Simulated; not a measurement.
RhCl3:
```xyz
8
Lattice="2.9885 5.1766 0.0000 -2.9885 5.1766 0.0000 -1.8958 0.0000 5.7213" Properties=species:S:1:pos:R:3 pbc="T T T"
Rh     0.0000     8.6282     0.0000
Rh     0.0000     1.7249     0.0000
Cl     1.0445     3.3653     1.3096
Cl    -2.9403     6.9879     4.4118
Cl    -2.9403     3.3653     4.4118
Cl     1.0445     6.9879     1.3096
Cl     0.2008     5.1766     4.4023
Cl    -2.0966     5.1766     1.3191
```

Relaxed with r²SCAN+D4. Special points in fractions of this cell's reciprocal vectors: Γ (0.000, 0.000, 0.000); Y (0.500, 0.500, 0.000); M (0.500, 0.500, 0.500); A (0.000, 0.000, 0.500); L2 (0.000, 0.500, 0.500); V2 (0.000, 0.500, 0.000).

List the band energies nearest the valence-band maximum at these points for DFT-r²SCAN+D4 with spin–orbit coupling with PAW potentials.

In eV from the valence-band maximum; about four levels below and three above (degenerate sets whole), none deeper than 8.9 eV; points with the same levels are listed once.

| k | below | above |
|---|---|---|
| Γ | -0.43 -0.43 -0.27 -0.27 | 1.92 1.92 2.08 2.08 |
| Y | -0.42 -0.42 0.00 0.00 | 1.88 1.88 2.24 2.24 |
| M | -0.30 -0.30 -0.10 -0.10 | 1.81 1.81 2.01 2.01 |
| A | -0.38 -0.38 -0.30 -0.30 | 1.96 1.96 2.09 2.09 |
| L2 | -0.32 -0.32 -0.10 -0.10 | 1.89 1.89 2.14 2.14 |
| V2 | -0.37 -0.37 -0.04 -0.04 | 1.93 1.93 1.99 1.99 |

Space group C2/m. The first step of the workflow began from a Materials Project structure, measured or hypothetical; the Crystallography Open Database files this formula in space group No. 12, but the cells were not matched. Whether it is the stable phase at ambient conditions was not checked. The r²SCAN+D4 relaxation kept the symmetry of its start; its stability against distortions is not shown here. No spin polarisation was allowed.

Potentials: the later of the program's two PAW sets.
